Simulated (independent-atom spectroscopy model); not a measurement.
# K₃ScSi₂O₇: microprobe k-ratios

Material: K₃ScSi₂O₇, density 2.836 g/cm³ (from a DFT-relaxed cell). k-ratios are calculated against notional pure-element standards by Monte Carlo with 8000 tracks; absorption is included, secondary fluorescence is not, and H to Be give no line. Absorption of lines under 1 keV comes from tables that are poor there, so their k-ratios are uncertain by tens of per cent; lines near an edge of the matrix are ill-defined too.

Beam 25 keV at normal incidence, take-off angle 40°.

| line | mass share (%) | k-ratio | k / mass fraction | escaping fraction | mean depth (nm) |
| --- | --- | --- | --- | --- | --- |
| K Kα | 35.5 | 0.316 | 0.89 | 0.84 | 1500 |
| Sc Kα | 13.6 | 0.103 | 0.76 | 0.77 | 1500 |
| Si Kα | 17.0 | 0.121 | 0.71 | 0.56 | 1600 |
| O Kα | 33.9 | 0.0398 | 0.12 | 0.04 | 1700 |

Run: 0.94 s of CPU time on 1 thread of Intel(R) Xeon(R) Processor @ 2.60GHz (shared host), peak memory 0.87 GiB. The time includes the standards where they had not yet been cached.
